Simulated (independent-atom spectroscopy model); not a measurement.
Ion backscattering of NdZnSbO

Material: NdZnSbO, density 6.795 g/cm³ (from a DFT-relaxed cell). Simulated ion backscattering from a thin film (Rutherford cross sections with L'Ecuyer screening, mean atomic weights, no energy loss or resonances); ideal resolution, and atoms about as light as the ion give no peak.

Input settings:

```yaml
task: "rbs"
elements: ["Nd", "Zn", "Sb", "O"]
counts: [1, 1, 1, 1]
density: 6.795   # g/cm^3
ion: "H"
ion_energy: 0.3   # MeV
scattering_angle: 160   # deg
```

Conditions: 0.3 MeV ¹H ions, scattering angle 160°.

```csv
energy (keV),assignment,relative intensity,kinematic factor,cross section (b/sr)
234.9,O,1.8,0.7830,0.970
282.6,Zn,25.6,0.9420,13.6
290.5,Sb,72.8,0.9684,38.6
292.0,Nd,100.0,0.9733,53.0
```

Task: How do the shares of the listed intensity compare with the atomic fractions?

Result: Nd: 49.9 % of the intensity, 25.0 % of the atoms; Sb: 36.4 % of the intensity, 25.0 % of the atoms; Zn: 12.8 % of the intensity, 25.0 % of the atoms; O: 0.9 % of the intensity, 25.0 % of the atoms. The Rutherford cross section grows roughly as Z².
